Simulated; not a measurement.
Al₂O₃:
```cif
data_Al12O18
_chemical_formula_sum 'Al12 O18'
_space_group_name_H-M_alt 'R-3 :H'
_space_group_IT_number 148
_space_group_name_Hall '-R 3'
_cell_length_a 4.81426
_cell_length_b 4.81426
_cell_length_c 13.44536
_cell_angle_alpha 90.000
_cell_angle_beta 90.000
_cell_angle_gamma 120.000
loop_
_atom_site_label
_atom_site_type_symbol
_atom_site_symmetry_multiplicity
_atom_site_Wyckoff_symbol
_atom_site_fract_x
_atom_site_fract_y
_atom_site_fract_z
_atom_site_occupancy
Al1 Al 3 a 0.00000 0.00000 0.00000 1
Al2 Al 3 b 0.00000 0.00000 0.50000 1
Al3 Al 6 c 0.00000 0.00000 0.30673 1
O1 O 18 f 0.02082 0.36673 0.25837 1
```
(The calculation used a cell of 10 atoms; values per cell refer to that cell.)

Relaxed at zero pressure with DFT-PBEsol with PAW potentials.

Q: The volume is raised by 6 % and shape and atoms relax at that volume. What pressure results, and how do the axes share the change?

A: -10.0 GPa; a 1.6 %, b 1.6 %, c 2.7 %; the energy rises by 18 meV/atom.

Q: The gap sampled on the k-mesh is 5.83 eV before. And after?

A: 5.23 eV.

Q: Give the new structure.

A: 
Space group R-3, hexagonal axes (No. 148); a = b = 4.8914 Å, c = 13.8063 Å, α = β = 90.00°, γ = 120.00°

```
atom  site  symmetry       x       y       z
----  ----  --------  ------  ------  ------
Al      3a       -3.  0.0000  0.0000  0.0000
Al      3b       -3.  0.0000  0.0000  0.5000
Al      6c        3.  0.0000  0.0000  0.3084
O      18f         1  0.0342  0.3565  0.0735
```

The phase is kept; no other phase was compared at this pressure.

The workflow started from a Materials Project entry (that database holds measured and hypothetical structures alike); the Crystallography Open Database copy checked does not list it. It is not the phase usual at ambient conditions (space group No. 167). The cell was relaxed with PBEsol under the symmetry of its start; its stability against distortions is not shown here.

Potentials: the later of the program's two PAW sets.
